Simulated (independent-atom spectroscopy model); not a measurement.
# X-ray reflectivity of VO₂ / Si

Simulated: specular X-ray reflectivity by Parratt recursion with Névot-Croce roughness and Henke factors; no beam divergence or background; θ is the grazing angle of incidence, not 2θ. Photon energy 17479.3 eV; layers from the top.

```
layer  density (g/cm³)  thickness (nm)  roughness of its top (nm)
  VO₂              4.4            6.64                       0.52
   Si             2.33       substrate                       0.22
```

| θ (°) | log₁₀ R |
| --- | --- |
| 0.1 | -0.02 |
| 0.15 | -0.74 |
| 0.2 | -1.29 |
| 0.25 | -1.95 |
| 0.3 | -2.82 |
| 0.35 | -3.44 |
| 0.4 | -3.14 |
| 0.45 | -3.11 |
| 0.5 | -3.32 |
| 0.55 | -3.76 |
| 0.6 | -4.62 |
| 0.65 | -4.97 |
| 0.7 | -4.40 |
| 0.75 | -4.30 |
| 0.8 | -4.45 |
| 0.85 | -4.87 |
| 0.9 | -5.81 |
| 0.95 | -6.19 |
| 1 | -5.39 |
| 1.05 | -5.25 |
| 1.1 | -5.36 |
| 1.15 | -5.71 |
| 1.2 | -6.30 |
| 1.25 | -6.49 |
| 1.3 | -6.16 |
| 1.35 | -6.05 |
| 1.4 | -6.14 |
| 1.45 | -6.37 |
| 1.5 | -6.66 |
| 1.55 | -6.78 |
| 1.6 | -6.73 |
| 1.65 | -6.71 |
| 1.7 | -6.79 |
| 1.75 | -6.93 |
| 1.8 | -7.08 |
| 1.85 | -7.18 |
| 1.9 | -7.23 |
| 1.95 | -7.27 |
| 2 | -7.35 |
| 2.05 | -7.45 |
| 2.1 | -7.56 |
| 2.15 | -7.64 |
| 2.2 | -7.72 |
| 2.25 | -7.79 |
| 2.3 | -7.87 |
| 2.35 | -7.96 |
| 2.4 | -8.05 |
| 2.45 | -8.14 |
| 2.5 | -8.22 |
| 2.55 | -8.30 |

The reflectivity stays below one half from 0.15° on. Away from its ends the grid shows 5 minima deeper than 0.02 in log₁₀ R, and log₁₀ R is -8.3 at 2.55°.
